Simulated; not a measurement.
InAs:
Space group P6₃mc (No. 186); a = b = 4.3118 Å, c = 7.0764 Å, α = β = 90.00°, γ = 120.00°

```tsv
atom	site	symmetry	x	y	z
In	2b	3m.	0.3333	0.6667	0.4999
As	2b	3m.	0.3333	0.6667	0.1253
```

Relaxed at zero pressure with the unnamed program at the HSE06 level (PAW).

### Question
The volume is lowered by 6 % and shape and atoms relax at that volume. What pressure results, and how do the axes share the change?

### Answer
4.1 GPa; a -2.1 %, b -2.1 %, c -1.9 %; the energy rises by 21 meV/atom.

### Question
The gap sampled on the k-mesh is 0.40 eV before. And after?

### Answer
0.77 eV.

### Question
Give the new structure.

### Answer

Space group P6₃mc (No. 186); a = b = 4.222 Å, c = 6.939 Å, α = β = 90.00°, γ = 120.00°

```
atom  site  symmetry       x       y       z
----  ----  --------  ------  ------  ------
In      2b       3m.  0.3333  0.6667  0.4996
As      2b       3m.  0.3333  0.6667  0.1256
```

The phase is kept; no other phase was compared at this pressure.

Space group P6_3mc (wurtzite). A made-up cell: these elements were put on the sites of a structure type; the Crystallography Open Database copy checked does not list it. It is not the phase usual at ambient conditions (space group No. 216). The cell was relaxed with HSE06 under the symmetry of its start; its stability against distortions is not shown here. Spin–orbit coupling is left out wherever it is not named.

Potentials: the later of the program's two PAW sets.
